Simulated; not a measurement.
Input file for the program:

Input:
```yaml
crystal:
  lattice:
    - [3.900872578, 0.0, 0.0]
    - [-1.950436289, 3.3782547494, 0.0]
    - [0.0, 0.0, 6.4424544163]
  atoms:
    - { symbol: Si, position: [0.6666666667, 0.3333333333, 0.8745557419] }
    - { symbol: Si, position: [0.3333333333, 0.6666666667, 0.3745557419] }
    - { symbol: Ge, position: [0.6666666667, 0.3333333333, 0.5004442581] }
    - { symbol: Ge, position: [0.3333333333, 0.6666666667, 0.0004442581] }
kpoints:
  mp_grid: { grid: [8, 8, 5] }
  band_path:
    path:
      - [[0.0, 0.0, 0.0], [0.5, 0.0, 0.0], [0.3333333333, 0.3333333333, 0.0], [0.0, 0.0, 0.0], [0.0, 0.0, 0.5], [0.5, 0.0, 0.5], [0.3333333333, 0.3333333333, 0.5], [0.0, 0.0, 0.5]]  # Γ-M-K-Γ-A-L-H-A
      - [[0.5, 0.0, 0.5], [0.5, 0.0, 0.0]]  # L-M
      - [[0.3333333333, 0.3333333333, 0.5], [0.3333333333, 0.3333333333, 0.0]]  # H-K
      - [VBM, CBM]
    npoints: 12
basis: { xc_grid: 2 }
hamiltonian:
  xc: pbesol
  pseudopotentials: { kind: paw }
scf:
  n_extra_bands: 8
  convergence: { dr2_threshold: 0.0000000001 }
  occupations: { method: fixed }
checkpoint: { write: static.run }
output:
  forces: true
  stress: true
  eigenvalues: true
  cutoff_correction: 700 eV
  dos:
    e_range: [-15.0, 12.0]
    de: 0.05
    nscf_kmesh: { grid: [12, 12, 7] }
    projected: { site_lists: { cell: [Ge, Si] } }
```

Output (shortened):

```
Pseudopotential: Si, paw, valence charge 4
Pseudopotential: Ge, paw, valence charge 14
Functional definition: PBEsol
Crystal: 4 atoms, lattice volume = 84.900 Å³
Basis set: ecut = 420 eV, 1677 PW (Γ), exchange–correlation on 54×54×90 points (8 copies of the dense FFT grid, shifted against one another)
Bands: 26, of which v1, the nominal top of the filled ones, is band 18 counted from 1 (17 counted from 0)
Symmetry: 12 space group operations
Space group: P63mc (ITA 186), of the structure as read, at distance tolerance 4.4e-5 Å
k-points: 30 of 320 (time reversal used)
SCF iter   1: F=—  HF=-9749.862833 eV  |F-HF|=—  |Δ(HF+E_count)|=         —  Δρ=2.56e-3  dr2=6.60e-3  ethr=1.77e-3  ⟨swp⟩=4.2  Hψ=3063  notcnv=0  defer=176
preconditioner: auto → Resta (q_TF=auto, 2.365 Å⁻¹)
SCF iter   2: F=—  HF=-9749.860180 eV  |F-HF|=—  |Δ(HF+E_count)|=   2.65e-3  Δρ=1.54e-3  dr2=2.29e-3  ethr=1.83e-5  ⟨swp⟩=2.2  Hψ=1136  notcnv=0  defer=180
SCF iter   3: F=—  HF=-9749.859912 eV  |F-HF|=—  |Δ(HF+E_count)|=   2.68e-4  Δρ=6.47e-4  dr2=1.48e-4  ethr=6.36e-6  ⟨swp⟩=2.0  Hψ=1305  notcnv=0  defer=180
SCF iter   4: F=—  HF=-9749.859729 eV  |F-HF|=—  |Δ(HF+E_count)|=   1.82e-4  Δρ=2.56e-4  dr2=3.84e-5  ethr=4.12e-7  ⟨swp⟩=2.5  Hψ=1159  notcnv=0  defer=159
SCF iter   5: F=—  HF=-9749.859712 eV  |F-HF|=—  |Δ(HF+E_count)|=   1.74e-5  Δρ=5.44e-5  dr2=3.23e-6  ethr=1.07e-7  ⟨swp⟩=2.0  Hψ=1196  notcnv=0  defer=75
SCF iter   6: F=—  HF=-9749.859711 eV  |F-HF|=—  |Δ(HF+E_count)|=   8.89e-7  Δρ=1.28e-5  dr2=1.68e-7  ethr=8.98e-9  ⟨swp⟩=3.0  Hψ=1235  notcnv=0  defer=75
SCF iter   7: F=—  HF=-9749.859711 eV  |F-HF|=—  |Δ(HF+E_count)|=   2.17e-7  Δρ=4.48e-6  dr2=9.94e-9  ethr=4.66e-10  ⟨swp⟩=2.0  Hψ=943  notcnv=0  defer=75
SCF iter   8: F=—  HF=-9749.859711 eV  |F-HF|=—  |Δ(HF+E_count)|=   5.67e-9  Δρ=1.37e-6  dr2=7.79e-10  ethr=2.76e-11  ⟨swp⟩=2.0  Hψ=1223  notcnv=0  defer=75
SCF iter   9: F=-9749.859711 eV  HF=-9749.859711 eV  |F-HF|=3.64e-12  |Δ(HF+E_count)|=  4.24e-10  Δρ=9.59e-8  dr2=3.79e-12  ethr=1.00e-12  ⟨swp⟩=9.9  Hψ=4149  notcnv=0
SCF 1 converged in 9 iterations: F = -9749.859711 eV  dr2 = 3.79e-12
NSCF: frozen V_eff on 28 k-points
NSCF: frozen V_eff on 28 k-points
NSCF: frozen V_eff on 28 k-points
NSCF: frozen V_eff on 26 k-points
NSCF: frozen V_eff on 9 k-points
NSCF: frozen V_eff on 22 k-points
NSCF: frozen V_eff on 22 k-points
NSCF: frozen V_eff on 12 k-points
NSCF: frozen V_eff on 19 k-points
NSCF: frozen V_eff on 6 k-points
NSCF: frozen V_eff on 124 k-points
NSCF: frozen V_eff on 76 k-points
SCF converged after 9 iterations
Free energy (F): -9749.859711 eV
Harris-Foulkes:  -9749.859711 eV  (|F-HF|=3.64e-12)
Internal energy: -9749.859711 eV  (E = F + TS)
E sigma→0 (E₀):  -9749.859711 eV
Estimated correction to a cutoff of 700 eV: -0.003227 eV
Fermi energy:    7.650101 eV
--- Per-component energies (eV) ---
  E_band       = -305.334229
  E_kinetic    = 303.829696
  E_local      = -5301.433599  (includes V_loc(G=0)·N_el)
  E_nonlocal   = 893.346929
  E_hartree    = 2327.997308
  E_xc         = -259.382357
  E_vxc        = -223.293229  (∫ρ·V_xc dr)
  E_paw        = -4957.171050  (= ΣΔE_a)
  E_vpaw       = -633.779178  (= ΣTr[D̂ρ^β])
  E_aug_tail   = 0.000623  (compensation charges beyond the density's cutoff)
  E_ewald      = -2758.946254
  E_core_change = 1.898994  (= ΣΔE_core)
  E_smearing   =  0.000000  (= −TS)
  E_closure    =  0.000000  (closes the sum)
  Σ components = -9749.859711   (vs F -9749.859711, Δ=0.00e0)
  [band-id]    e_kinetic+e_local+e_nonlocal+2·e_hartree+e_vxc+e_vpaw+e_augmentation_tail = -305.334142   (vs E_band -305.334229, Δ=8.72e-5)
--- Forces (eV/Å), atoms counted from 1 ---
  atom   1  Si     0.00000000     0.00000000     0.00081420
  atom   2  Si     0.00000000     0.00000000     0.00081420
  atom   3  Ge     0.00000000     0.00000000    -0.00081424
  atom   4  Ge     0.00000000     0.00000000    -0.00081424
  max |Σ_I F_I| component: 7.49e-8 eV/Å
--- Stress (GPa, compression-positive) ---
       -0.001077       0.000000       0.000000
        0.000000      -0.001077       0.000000
        0.000000       0.000000       0.004417
  P = ⅓ Tr σ = 0.0008 GPa (0.008 kbar)
--- Band table (eV; the first three rows and the last of 30) ---
  k-point 0: bands = ["-16.9192", "-16.9192", "-16.9155", "-16.9155", "-16.9127", "-16.9127", "-16.8902", "-16.8902", "-16.8863", "-16.8863", "-5.0260", "-2.8631", "0.1452", "6.0638", "6.0638", "7.3349", "7.6501", "7.6501", "8.0506", "9.1298", "9.6774", …
  k-point 1: bands = ["-16.9192", "-16.9192", "-16.9153", "-16.9153", "-16.9130", "-16.9130", "-16.8898", "-16.8898", "-16.8866", "-16.8866", "-4.9006", "-3.2581", "0.7888", "5.9255", "6.1682", "6.1682", "7.4057", "7.4057", "8.1822", "9.8311", "9.9095", …
  k-point 2: bands = ["-16.9192", "-16.9192", "-16.9146", "-16.9146", "-16.9137", "-16.9137", "-16.8887", "-16.8887", "-16.8875", "-16.8875", "-4.5314", "-3.9483", "2.2163", "3.9930", "6.4689", "6.4689", "6.9203", "6.9203", "8.5693", "9.1746", "10.4214", …
  k-point 29: bands = ["-16.9193", "-16.9189", "-16.9111", "-16.9097", "-16.9096", "-16.9088", "-16.8890", "-16.8883", "-16.8871", "-16.8862", "-2.0728", "-1.7966", "-0.1563", "0.1429", "3.0442", "3.5773", "5.1277", "5.5109", "9.0051", "9.4541", "10.7188", …
```

Cost: around 50 core-seconds (rough) on shared cores.

Space group P6_3mc (wurtzite). The first step of the workflow began from a Materials Project structure, measured or hypothetical; the Crystallography Open Database copy checked does not list it. Its standing as an ambient phase is unchecked. Symmetry was held in the PBEsol relaxation; of distortions, only those at the zone centre were tested. Scalar-relativistic: spin–orbit coupling is off unless named, which matters more the heavier the elements.

Potentials: the later of the program's two PAW sets.

The program is a plane-wave DFT code.
